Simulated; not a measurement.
A scan (energy over volume and axial ratio; atoms clamped) gave these values. These are r2SCAN (plane waves to 500 eV, PAW, scalar-relativistic) values and carry that method's errors.

| Quantity | Result |
|---|---|
| Shear modulus C′ = (C11 − C12)/2 (fit, atoms clamped) | 53 GPa |

Q: Of these crystals, all scanned alike, which one is it?
A. Si (diamond)
B. Mo (bcc, W type)
C. hypothetical YSi (rock salt)
D. CdS (zinc blende)

A: A, Si (diamond). The others have, for the shear modulus C′ = (C11 − C12)/2: Mo 156 GPa, CdS 9 GPa, YSi 72 GPa

All were relaxed with their symmetry unable to fall. Mo is run without spin polarisation. YSi is run without spin polarisation. YSi was placed on the rocksalt prototype; in this space group it isn't among the measured cells at hand, so it is a hypothetical phase, unless it forms under other conditions. Mo and YSi are metals here, so their response to shear is sensitive to the k mesh.

(A scan under strain: stresses follow from slopes of the energy per volume, elastic moduli from its curvatures.)
